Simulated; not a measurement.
Relaxed ZrSe2 (CdI2 type):

```yaml
crystal:
  lattice:
    - [3.78852, 0.00000, 0.00000]
    - [-1.89426, 3.28095, 0.00000]
    - [0.00000, 0.00000, 6.18210]
  atoms:
    - { symbol: Zr, position: [0.00000, 0.00000, 0.00000] }
    - { symbol: Se, position: [0.33333, 0.66667, 0.25371] }
    - { symbol: Se, position: [0.66667, 0.33333, 0.74629] }
```

In this cell atom 3 (Se, nearest neighbour Zr at 2.692 Å; its periodic images, 3.8 Å or more away, move with it) is moved by s along Cartesian z, unit vector (0.000, 0.000, 1.000); all other atoms and the cell stay fixed.

Level of theory: r2SCAN+rVV10 (plane waves to 500 eV, PAW, scalar-relativistic). k mesh 8×8×5 (Γ-centred), Fermi-Dirac smearing 0.05 eV. The energy includes the smearing's −TS. Compression counts positive. As the smearing reaches across the gap at some points, energies and forces of such displacements shift with the k mesh and the smearing. F∥ is the force on the atom along that direction. ZrSe2 is run without spin polarisation. ZrSe2 was relaxed with its symmetry unable to fall. ΔE is measured from the undisplaced structure.

| s (Å) | F∥ (eV/Å) | P (GPa) | ΔE (eV/cell) |
|---|---|---|---|
| -0.810 | ___ | ___ | 2.201 |
| -0.648 | 3.995 | ___ | 1.525 |
| -0.486 | 3.419 | -7.4 | 0.920 |
| -0.324 | ___ | -5.7 | 0.433 |
| -0.162 | 1.371 | -3.3 | 0.113 |
| 0.000 | 0.002 | 0.0 | 0.000 |
| 0.162 | -1.493 | 4.1 | ___ |
| 0.324 | -3.052 | 8.9 | 0.487 |
| 0.486 | -4.593 | 14.4 | 1.107 |
| 0.648 | -5.993 | 20.4 | 1.968 |
| 0.810 | -7.076 | 26.7 | 3.032 |

Q: What belongs in the gaps?

A: 
- -0.810, F∥ (eV/Å): 4.327
- -0.810, P (GPa): -8.3
- -0.648, P (GPa): -8.3
- -0.324, F∥ (eV/Å): 2.537
- 0.162, ΔE (eV/cell): 0.119

(A displaced cell: forces are minus the slopes of the energy, force constants its curvatures, and phonons follow from these.)
